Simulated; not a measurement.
Starting cell, ZrN (rock salt):

```
CELL_PARAMETERS angstrom
      0.00000     2.29325     2.29325
      2.29325     0.00000     2.29325
      2.29325     2.29325     0.00000
ATOMIC_POSITIONS crystal
  N  0.00000 0.00000 0.00000
  Zr 0.50000 0.50000 0.50000
```

Two-dimensional scan of atom 1 (N, nearest neighbour Zr at 2.293 Å; its periodic images, 3.2 Å or more away, move with it): u runs along (1.000, 0.000, 0.000), v along (0.000, 0.000, 1.000) (Cartesian). Cell and other atoms are fixed.

Computed with r2SCAN (plane waves to 500 eV, PAW, scalar-relativistic). k mesh 14×14×14 (Γ-centred), Fermi-Dirac smearing 0.05 eV. Stress and pressure are positive under compression. With partly filled bands, energies and forces of such displacements shift with the k mesh and the smearing. The PAW data are the program's earlier set. ZrN is run without spin polarisation. ZrN was relaxed with its symmetry unable to fall. The last digit holds for this mesh only.

Changes of P (GPa) from the point u = 0.000 Å, v = 0.000 Å when one coordinate moves alone (two changes are said to add if the coupling is within 5 % of the smaller one, nearly so within 20 %):

```json
[
 {"point": "u = 0.000 Å, v = -0.340 Å", "change": "14.13"},
 {"point": "u = 0.000 Å, v = -0.227 Å", "change": "6.07"},
 {"point": "u = 0.000 Å, v = -0.113 Å", "change": "1.49"},
 {"point": "u = -0.340 Å, v = 0.000 Å", "change": "14.13"},
 {"point": "u = -0.227 Å, v = 0.000 Å", "change": "6.07"},
 {"point": "u = -0.113 Å, v = 0.000 Å", "change": "1.49"},
 {"point": "u = 0.113 Å, v = 0.000 Å", "change": "1.49"},
 {"point": "u = 0.227 Å, v = 0.000 Å", "change": "6.07"},
 {"point": "u = 0.340 Å, v = 0.000 Å", "change": "14.13"},
 {"point": "u = 0.000 Å, v = 0.113 Å", "change": "1.49"},
 {"point": "u = 0.000 Å, v = 0.227 Å", "change": "6.07"},
 {"point": "u = 0.000 Å, v = 0.340 Å", "change": "14.13"}
]
```

Problem. Do the two effects add at u = -0.227 Å, v = 0.113 Å? Give the computed change.

Solution. The sum of the single changes is 6.07 + (1.49) = 7.56; the calculation gives 7.38, so the coupling contributes -0.18 (under 20 % of the smaller single change, nearly additive).

Problem. Do the two effects add at u = -0.340 Å, v = 0.227 Å? Give the computed change.

Solution. The sum of the single changes is 14.13 + (6.07) = 20.20; the calculation gives 18.65, so the coupling contributes -1.55 (over 20 % of the smaller single change, not additive).

(For displaced atoms, the force is minus the slope of the energy, and its curvature is a force constant, which sets phonon frequencies.)
